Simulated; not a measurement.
In the unnamed program at the PBE level (PAW), TePb in the NiAs type structure (P6_3/mmc) relaxes to a = 4.569 Å, c = 7.964 Å. Te has 6 nearest neighbours from 3.31 Å (trigonal prismatic); Pb has 6 nearest neighbours from 3.31 Å (octahedral). Its formation energy from the elements is -36 kJ/mol of atoms, with no fitted shifts.

It is gapped at this level: 0.09 eV (indirect). The valence maximum lies on the Y–Γ line, 33 % of the way from Y and the conduction minimum at Γ. Electrons at the band edge weigh 0.041, 0.089, 0.089 mₑ (principal values). The hole mass is 0.16, 0.42, 0.42 mₑ (principal values).

The first step of the workflow began from a Materials Project structure, measured or hypothetical; the Crystallography Open Database copy checked does not list it. It is not the phase usual at ambient conditions (space group No. 225). The PBE relaxation kept the symmetry of its start; its stability against distortions is not shown here. Point labels and valley counts follow the cell and symmetry of the run, lower than the named group. The references are the lowest solids computed at this level, not always the standard phases. Spin–orbit coupling is left out wherever it is not named.

Potentials: the later of the program's two PAW sets.
